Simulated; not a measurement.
Starting cell, SnTe (rock salt):

```xyz
2
Lattice="0.0000 3.1856 3.1856 3.1856 0.0000 3.1856 3.1856 3.1856 0.0000" Properties=species:S:1:pos:R:3 pbc="T T T"
Te     0.0000     0.0000     0.0000
Sn     3.1856     3.1856     3.1856
```

In this cell atom 2 (Sn, nearest neighbour Te at 3.186 Å; its periodic images, 4.5 Å or more away, move with it) is moved by s along Cartesian [111], unit vector (0.577, 0.577, 0.577); all other atoms and the cell stay fixed.

Computed with r2SCAN (plane waves to 500 eV, PAW, scalar-relativistic). k mesh 10×10×10 (Γ-centred), Fermi-Dirac smearing 0.05 eV. Energies are smeared free energies. SnTe was relaxed with its symmetry unable to fall. Spin-orbit coupling is left out, though Te is heavy. The PAW data are the program's earlier set. ΔE is measured from the undisplaced structure.

| s (Å) | ΔE (meV/cell) |
|---|---|
| -0.960 | withheld |
| -0.768 | 475.2 |
| -0.576 | 183.2 |
| -0.384 | 33.5 |
| -0.192 | -3.8 |
| 0.000 | 0.0 |
| 0.192 | -3.8 |
| 0.384 | 33.5 |
| 0.576 | 183.2 |
| 0.768 | 475.2 |
| 0.960 | withheld |

Q: Fit an even polynomial form (powers 2, 4, 6) to the given rows and predict ΔE at s = 0.960.

A: Least squares on the 9 given rows: ΔE = (-139.3)·s² + (2711)·s⁴ + (-1880)·s⁶, in meV/cell with s in Å; root-mean-square residual 1.20 meV/cell. At 0.960 the fit gives 702.6 meV/cell; the calculation gives 887.6 meV/cell, so the extrapolation is off by -185.0 (-20.8 %). The quadratic term alone would give -128.4 meV/cell: it is negative, as the undisplaced cell is unstable along this move.

(A displaced cell: forces are minus the slopes of the energy, force constants its curvatures, and phonons follow from these.)
